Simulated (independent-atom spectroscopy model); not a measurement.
## X-ray reflectivity of BN / SnO₂ / MgO

Model calculation of the specular X-ray reflectivity by Parratt recursion with Névot-Croce roughness and Henke factors; no beam divergence or background; θ is the grazing angle of incidence, not 2θ. Photon energy 8047.8 eV; layers from the top.

```
layer  density (g/cm³)  thickness (nm)  roughness of its top (nm)
   BN             1.89            3.79                        0.1
 SnO₂             6.29            2.95                       0.72
  MgO             3.58       substrate                       0.42
```

```
θ (°)  log₁₀ R
  0.1    -0.01
 0.15    -0.02
  0.2    -0.03
 0.25    -0.06
  0.3    -0.62
 0.35    -1.01
  0.4    -1.32
 0.45    -1.60
  0.5    -1.88
 0.55    -2.15
  0.6    -2.42
 0.65    -2.66
  0.7    -2.83
 0.75    -2.91
  0.8    -2.93
 0.85    -2.95
  0.9    -2.97
 0.95    -3.01
    1    -3.08
 1.05    -3.18
  1.1    -3.30
 1.15    -3.46
  1.2    -3.65
 1.25    -3.89
  1.3    -4.18
 1.35    -4.53
  1.4    -4.88
 1.45    -5.03
  1.5    -4.92
 1.55    -4.78
  1.6    -4.71
 1.65    -4.71
  1.7    -4.76
 1.75    -4.87
  1.8    -5.06
 1.85    -5.33
  1.9    -5.73
 1.95    -6.21
    2    -6.06
 2.05    -5.66
  2.1    -5.40
 2.15    -5.24
  2.2    -5.15
 2.25    -5.11
  2.3    -5.13
 2.35    -5.18
  2.4    -5.27
 2.45    -5.40
  2.5    -5.57
 2.55    -5.77
```

The reflectivity stays below one half from 0.3° on. Away from its ends the grid shows 2 minima deeper than 0.02 in log₁₀ R, and log₁₀ R is -5.8 at 2.55°.
